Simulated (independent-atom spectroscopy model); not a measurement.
**Photoelectron survey of BaCd₂As₂**

Material: BaCd₂As₂, density 6.086 g/cm³ (from a DFT-relaxed cell). Simulated survey. Each area is atoms × Dirac-Hartree-Slater cross section × dipole angular factor (unpolarised light) × TPP-2M mean free path, with flat transmission and tabulated elemental binding energies, so there are no chemical shifts. The TPP-2M gap parameter is set to 0, which shortens the paths if the solid is an insulator. Listed are full shells bound by more than 14 eV, with kinetic energy above 150 eV and area above 1 % of the strongest (a doublet is listed only if both partners pass the cuts on binding and kinetic energy, and then whole if its stronger partner passes 1 %); Auger lines and the 2s levels of N, O and F are left out, and shallow levels are bands in real solids.

Conditions: photon energy 1486.7 eV, 60° between source and analyser.

| binding energy (eV) | assignment | relative intensity |
| --- | --- | --- |
| 14.8 | Ba 5p3/2 | 2.2 |
| 17.0 | Ba 5p1/2 | 1.1 |
| 30.3 | Ba 5s | 1.2 |
| 41.7 | As 3d | 18.9 |
| 63.9 | Cd 4p | 24.2 |
| 89.9 | Ba 4d5/2 | 17.9 |
| 92.6 | Ba 4d3/2 | 12.4 |
| 109.8 | Cd 4s | 7.4 |
| 141.2 | As 3p3/2 | 27.5 |
| 146.2 | As 3p1/2 | 14.2 |
| 178.6 | Ba 4p3/2 | 13.7 |
| 192.0 | Ba 4p1/2 | 6.7 |
| 204.7 | As 3s | 13.5 |
| 253.5 | Ba 4s | 5.5 |
| 405.2 | Cd 3d5/2 | 100.0 |
| 411.9 | Cd 3d3/2 | 68.8 |
| 618.4 | Cd 3p3/2 | 63.4 |
| 652.6 | Cd 3p1/2 | 30.4 |
| 772.0 | Cd 3s | 20.5 |
| 780.5 | Ba 3d5/2 | 77.9 |
| 795.7 | Ba 3d3/2 | 53.0 |
| 1063.0 | Ba 3p3/2 | 26.0 |
| 1137.0 | Ba 3p1/2 | 10.5 |
| 1293.0 | Ba 3s | 5.5 |
